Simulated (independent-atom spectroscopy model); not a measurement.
Electron mean free paths of BaReH₉

Material: BaReH₉, density 4.821 g/cm³ (from a DFT-relaxed cell). Calculated: TPP-2M for λ, Dirac partial waves of free atoms for elastic scattering, and the effective attenuation length L = λ(1 − 0.738 ω), ω being the single-scattering albedo. The TPP-2M gap parameter is set to 0, which shortens the paths if the solid is an insulator. Both formulas are extrapolated above 2 keV.

TPP-2M valence count per formula unit: 18; free-electron plasmon energy 14.7 eV.

| energy (eV) | inelastic λ (nm) | elastic (nm) | transport (nm) | albedo | attenuation length (nm) |
| --- | --- | --- | --- | --- | --- |
| 100 | 0.546 | 0.436 | 2.45 | 0.182 | 0.473 |
| 177 | 0.714 | 0.608 | 3.32 | 0.177 | 0.621 |
| 500 | 1.39 | 1.10 | 4.99 | 0.218 | 1.17 |
| 670 | 1.72 | 1.29 | 6.12 | 0.219 | 1.44 |
| 1000 | 2.32 | 1.59 | 8.61 | 0.212 | 1.96 |
| 5000 | 8.48 | 3.90 | 59.6 | 0.125 | 7.70 |
| 8000 | 12.6 | 5.18 | 116 | 0.098 | 11.7 |
| 10000 | 15.2 | 5.93 | 160 | 0.087 | 14.2 |
